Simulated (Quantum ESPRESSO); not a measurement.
Field gradients of CaSnF₆ from a PBE PAW density (pw.x of a modified build of Quantum ESPRESSO, JTH datasets) with the all-electron reconstruction of Petrilli and co-workers, 22.5 Ha, k-mesh 5×5×5 through Γ:

```yaml
crystal:
  lattice:
    - [0.00000, 4.19783, 4.26111]
    - [4.19783, 0.00000, 4.26111]
    - [4.19783, 4.19783, 0.00000]
  atoms:
    - { symbol: Ca, position: [0.00000, 0.00000, 0.00000] }
    - { symbol: Sn, position: [0.50000, 0.50000, 0.50000] }
    - { symbol: F, position: [0.73343, 0.73343, 0.26657] }
    - { symbol: F, position: [0.26657, 0.26657, 0.73343] }
    - { symbol: F, position: [0.26446, 0.73554, 0.73554] }
    - { symbol: F, position: [0.73554, 0.26446, 0.26446] }
    - { symbol: F, position: [0.73554, 0.26446, 0.73554] }
    - { symbol: F, position: [0.26446, 0.73554, 0.26446] }
```
The cell was made here from a computed Materials Project entry: strained by +1 % along the cube axis and by -0.5 % across it, atoms relaxed (PBE without dispersion, pw.x of Quantum ESPRESSO, symmetry kept). The parent is CaSnF6 in Fm-3m; whether this form has been observed was not checked. Stability against distortions was not tested.

Vzz is the sum of three terms, each taken along its main axis: the smooth valence density, the ions (nucleus and frozen core) with the augmentation charges of all other spheres, and the all-electron minus smooth density in the atom's own sphere. The split hangs on the datasets.  Cores are frozen. Against all-electron runs on small test molecules, this scheme's |Vzz| missed by −6 to +4 % (−29 % in KF) on F. Ca, Sn had no test against all-electron runs. Spin–orbit coupling is left out, a limit on Sn.

| site | smooth valence density | ions and other spheres | own sphere | Vzz (a.u.) |
|---|---|---|---|---|
| Ca (atom 1) | 0.027 | -0.027 | (withheld) | (withheld) |
| Sn (atom 2) | 0.012 | -0.013 | (withheld) | (withheld) |
| F1 (atoms 3, 4) | -0.365 | 0.609 | (withheld) | (withheld) |
| F2 (atoms 5, 6, 7, 8) | -0.387 | 0.629 | (withheld) | (withheld) |

Question: Some entries are withheld; supply them.

Answer: 
- Ca (atom 1), own sphere: 0.099
- Ca (atom 1), Vzz (a.u.): 0.099
- Sn (atom 2), own sphere: 0.071
- Sn (atom 2), Vzz (a.u.): 0.071
- F1 (atoms 3, 4), own sphere: 1.115
- F1 (atoms 3, 4), Vzz (a.u.): 1.360
- F2 (atoms 5, 6, 7, 8), own sphere: 1.086
- F2 (atoms 5, 6, 7, 8), Vzz (a.u.): 1.328
